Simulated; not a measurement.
## Band structure of CmBi

```
Cm Bi
1.0
     0.00000    3.16400    3.16400
     3.16400    0.00000    3.16400
     3.16400    3.16400    0.00000
Cm Bi
1 1
Direct
  0.50000 0.50000 0.50000
  0.00000 0.00000 0.00000
```

Atoms are numbered in the order listed.

The cell is COD entry 1527406, as deposited and not checked against the literature; nothing was relaxed.

Semilocal functionals without a Hubbard term describe localised f shells poorly; where the shell is localised, the real material differs.

Runs of this kind can end on a higher state of the open shell or of the magnetic order, so this needn't be the ground state of the method.

Spin–orbit coupling is left out, though it moves levels of the heavy atoms by tenths of an eV or more.

Level of theory: DFT, PBE, all-electron LAPW, scalar-relativistic.

Sampling and basis: a Γ-centred 9×9×9 k mesh, Fermi–Dirac smearing of 0.03 eV, basis error target 0.25 meV/atom, spin-polarised from start moments Cm1 7 μB, ending with a cell moment of 6.98 μB.

Points in fractions of the reciprocal vectors of this cell: Γ (0, 0, 0), X (0.5, 0, 0.5), U (0.625, 0.25, 0.625), K (0.375, 0.375, 0.75), L (0.5, 0.5, 0.5), W (0.5, 0.25, 0.75). The path joins them by straight lines in the order Γ–X–U–K–Γ–L–W–X; legs that retrace an earlier one aren't tabulated. Energies are in eV from the Fermi level.

Is there a gap?

none: bands cross the Fermi level, a metal.

List the levels between -14 and 6 eV at the symmetry points.


Γ spin-up: -11.45, -3.51 (×3), -3.34, -3.21 (×3), 0.80 (×3), 1.29 (×3), 1.76 (×2), 1.77
Γ spin-down: -11.41, -0.59 (×3), 0.37, 0.71 (×3), 1.70 (×3), 2.27, 2.33 (×3), 2.75 (×2)
X spin-up: -10.56, -3.45 (×2), -3.32, -3.29, -3.28 (×2), -3.23, -2.58, -0.82, -0.21 (×2), 1.75, 2.76, 3.66 (×2), 4.67
X spin-down: -10.57, -2.27, -0.94 (×2), -0.12, 0.50, 0.52, 0.56 (×2), 0.67, 1.38 (×2), 2.54, 3.91, 5.09 (×2), 5.90
U spin-up: -10.34, -3.58, -3.38, -3.31, -3.30, -3.26, -3.26, -3.23, -2.69, -2.46, -1.23, 0.68, 3.10, 3.37, 3.71, 4.57, 5.24
U spin-down: -10.32, -2.68, -2.15, -1.34, 0.32, 0.49, 0.50, 0.58, 0.58, 0.67, 0.91, 1.75, 4.34, 4.41, 4.95, 5.63
K spin-up: -10.34, -3.58, -3.38, -3.31, -3.30, -3.26, -3.26, -3.23, -2.69, -2.46, -1.23, 0.68, 3.10, 3.37, 3.71, 4.57, 5.24
K spin-down: -10.32, -2.68, -2.15, -1.34, 0.32, 0.49, 0.50, 0.58, 0.58, 0.67, 0.91, 1.75, 4.34, 4.41, 4.95, 5.63
L spin-up: -10.07, -4.75, -3.31 (×2), -3.29, -3.24 (×2), -3.21, -3.19, -2.12 (×2), 2.70, 2.75 (×2), 3.33
L spin-down: -9.97, -4.41, -1.78 (×2), 0.37, 0.48 (×2), 0.63 (×2), 0.68, 0.72, 3.79, 3.96 (×2), 3.97
W spin-up: -10.32, -3.57, -3.35 (×2), -3.29 (×2), -3.23, -3.22, -2.37, -2.24 (×2), 2.33 (×2), 2.37, 3.66, 4.15
W spin-down: -10.30, -2.51, -1.97 (×2), 0.42 (×2), 0.54 (×2), 0.63, 0.67, 0.79, 3.32 (×2), 3.33, 5.10, 5.37

The run behind this (2 atoms in its input) needed 62 s of wall time on one thread (processor not recorded). The program was a development build.
